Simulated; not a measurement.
Input file for the program:

Input:
```yaml
crystal:
  lattice:
    - [3.9798255383, 0.0, 0.0]
    - [0.0, 3.9798255383, 0.0]
    - [0.0, 0.0, 3.9798255383]
  atoms:
    - { symbol: Tl, position: [0.0, 0.0, 0.0] }
    - { symbol: Br, position: [0.5, 0.5, 0.5] }
kpoints:
  mp_grid: { grid: [7, 7, 7] }
  band_path:
    path:
      - [[0.0, 0.0, 0.0], [0.0, 0.5, 0.0], [0.5, 0.5, 0.0], [0.0, 0.0, 0.0], [0.5, 0.5, 0.5], [0.0, 0.5, 0.0]]  # Γ-X-M-Γ-R-X
      - [[0.5, 0.5, 0.5], [0.5, 0.5, 0.0]]  # R-M
      - [VBM, CBM]
    npoints: 18
basis: { xc_grid: 2 }
hamiltonian:
  xc: pbe
  dispersion: d3bj
  pseudopotentials: { kind: paw }
scf:
  n_extra_bands: 8
  convergence: { dr2_threshold: 0.0000000001 }
  occupations: { method: fixed }
checkpoint: { write: static.run }
output:
  forces: true
  stress: true
  eigenvalues: true
  cutoff_correction: 700 eV
  dos:
    e_range: [-15.0, 12.0]
    de: 0.05
    nscf_kmesh: { grid: [11, 11, 11] }
    projected: { site_lists: { cell: [Br, Tl] } }
```

Output (shortened):

```
Pseudopotential: Tl, paw, valence charge 13
Pseudopotential: Br, paw, valence charge 7
Functional definition: PBE
Crystal: 2 atoms, lattice volume = 63.037 Å³
Basis set: ecut = 420 eV, 1237 PW (Γ), exchange–correlation on 54×54×54 points (8 copies of the dense FFT grid, shifted against one another)
Bands: 18, of which v1, the nominal top of the filled ones, is band 10 counted from 1 (9 counted from 0)
Symmetry: 48 space group operations
Space group: Pm-3m (ITA 221), of the structure as read, at distance tolerance 4.0e-5 Å
k-points: 20 of 343
SCF iter   1: F=—  HF=-14229.542558 eV  |F-HF|=—  |Δ(HF+E_count)|=         —  Δρ=4.41e-4  dr2=1.60e-4  ethr=1.77e-3  ⟨swp⟩=5.2  Hψ=1544  notcnv=0  defer=114
preconditioner: auto → Resta (q_TF=auto, 2.253 Å⁻¹)
SCF iter   2: F=—  HF=-14229.542257 eV  |F-HF|=—  |Δ(HF+E_count)|=   3.01e-4  Δρ=5.97e-4  dr2=4.83e-4  ethr=8.00e-7  ⟨swp⟩=3.0  Hψ=941  notcnv=0  defer=117
SCF iter   3: F=—  HF=-14229.542192 eV  |F-HF|=—  |Δ(HF+E_count)|=   6.42e-5  Δρ=4.29e-4  dr2=2.52e-4  ethr=8.00e-7  ⟨swp⟩=1.0  Hψ=300  notcnv=0  defer=114
SCF iter   4: F=—  HF=-14229.542137 eV  |F-HF|=—  |Δ(HF+E_count)|=   5.55e-5  Δρ=3.30e-4  dr2=1.39e-4  ethr=8.00e-7  ⟨swp⟩=1.0  Hψ=300  notcnv=0  defer=87
SCF iter   5: F=—  HF=-14229.542131 eV  |F-HF|=—  |Δ(HF+E_count)|=   6.23e-6  Δρ=1.32e-4  dr2=7.52e-6  ethr=6.95e-7  ⟨swp⟩=2.0  Hψ=500  notcnv=0  defer=82
SCF iter   6: F=—  HF=-14229.542157 eV  |F-HF|=—  |Δ(HF+E_count)|=   2.63e-5  Δρ=1.27e-4  dr2=1.84e-5  ethr=3.76e-8  ⟨swp⟩=2.0  Hψ=500  notcnv=0  defer=66
SCF iter   7: F=—  HF=-14229.542155 eV  |F-HF|=—  |Δ(HF+E_count)|=   2.29e-6  Δρ=7.12e-5  dr2=6.62e-6  ethr=3.76e-8  ⟨swp⟩=1.8  Hψ=388  notcnv=0  defer=60
SCF iter   8: F=—  HF=-14229.542150 eV  |F-HF|=—  |Δ(HF+E_count)|=   5.07e-6  Δρ=2.81e-5  dr2=1.05e-6  ethr=3.31e-8  ⟨swp⟩=1.4  Hψ=327  notcnv=0  defer=60
SCF iter  11: F=-14229.542148 eV  HF=-14229.542148 eV  |F-HF|=3.64e-12  |Δ(HF+E_count)|=  1.36e-10  Δρ=1.11e-7  dr2=6.13e-12  ethr=1.00e-12  ⟨swp⟩=11.8  Hψ=2042  notcnv=0
SCF 1 converged in 11 iterations: F = -14229.542148 eV  dr2 = 6.13e-12
NSCF: frozen V_eff on 20 k-points
NSCF: frozen V_eff on 20 k-points
NSCF: frozen V_eff on 20 k-points
NSCF: frozen V_eff on 11 k-points
NSCF: frozen V_eff on 8 k-points
NSCF: frozen V_eff on 20 k-points
NSCF: frozen V_eff on 2 k-points
NSCF: frozen V_eff on 7 k-points
NSCF: frozen V_eff on 5 k-points
NSCF: frozen V_eff on 5 k-points
NSCF: frozen V_eff on 129 k-points
NSCF: frozen V_eff on 56 k-points
SCF converged after 11 iterations
Free energy (F): -14229.542148 eV
Harris-Foulkes:  -14229.542148 eV  (|F-HF|=3.64e-12)
Internal energy: -14229.542148 eV  (E = F + TS)
E sigma→0 (E₀):  -14229.542148 eV
Estimated correction to a cutoff of 700 eV: -0.002037 eV
Fermi energy:    4.993556 eV
--- Per-component energies (eV) ---
  E_band       = -41.532728
  E_kinetic    = 464.729929
  E_local      = -1221.472729  (includes V_loc(G=0)·N_el)
  E_nonlocal   = 388.124193
  E_hartree    = 426.788893
  E_xc         = -495.611251
  E_vxc        = -245.783329  (∫ρ·V_xc dr)
  E_paw        = -12408.541770  (= ΣΔE_a)
  E_vpaw       = -280.708576  (= ΣTr[D̂ρ^β])
  E_aug_tail   = 0.000033  (compensation charges beyond the density's cutoff)
  E_ewald      = -1383.011253
  E_disp       = -0.548192  (pairwise vdW)
  E_smearing   =  0.000000  (= −TS)
  E_closure    = 0.000000  (closes the sum)
  Σ components = -14229.542148   (vs F -14229.542148, Δ=0.00e0)
  [band-id]    e_kinetic+e_local+e_nonlocal+2·e_hartree+e_vxc+e_vpaw+e_augmentation_tail = -41.532694   (vs E_band -41.532728, Δ=3.41e-5)
--- Forces (eV/Å), atoms counted from 1 ---
  atom   1  Tl     0.00000000     0.00000000     0.00000000
  atom   2  Br     0.00000000     0.00000000     0.00000000
  max |Σ_I F_I| component: 0.0 eV/Å
--- Stress (GPa, compression-positive) ---
       -0.000250       0.000000       0.000000
        0.000000      -0.000250       0.000000
        0.000000       0.000000      -0.000250
  P = ⅓ Tr σ = -0.0003 GPa (-0.003 kbar)
--- Band table (eV; the first three rows and the last of 20) ---
  k-point 0: bands = ["-8.5848", "-4.9572", "-4.9572", "-4.7808", "-4.7808", "-4.7808", "0.5117", "3.8477", "3.8477", "3.8477", "12.1639", "12.1639", "12.3833", "12.3833", "12.3833", "16.3265", "18.6162", "18.6162"]
  k-point 1: bands = ["-8.5426", "-4.9552", "-4.9323", "-4.7923", "-4.7923", "-4.7798", "0.3376", "3.9336", "3.9336", "3.9626", "10.6822", "12.1022", "12.1022", "12.2905", "13.4206", "17.4159", "18.3172", "18.3172"]
  k-point 2: bands = ["-8.4439", "-4.9508", "-4.8778", "-4.8179", "-4.8179", "-4.7775", "-0.0433", "4.1394", "4.1394", "4.3631", "8.7750", "11.4802", "11.4802", "12.6457", "15.2475", "16.8380", "18.4981", "18.4981"]
  k-point 19: bands = ["-8.0762", "-4.9074", "-4.9074", "-4.8867", "-4.7377", "-4.7377", "2.1156", "3.1822", "3.2091", "3.2091", "7.5376", "7.5376", "8.0530", "17.0182", "17.5134", "17.5134", "21.5601", "21.9760"]
```

Cost: roughly 12 core-seconds on shared cores.

Symmetry was held in the PBE+D3(BJ) relaxation; phonons on a q-mesh show no instability. Spin–orbit coupling is left out wherever it is not named.

Potentials: the later of the program's two PAW sets.

The program is a plane-wave DFT code.
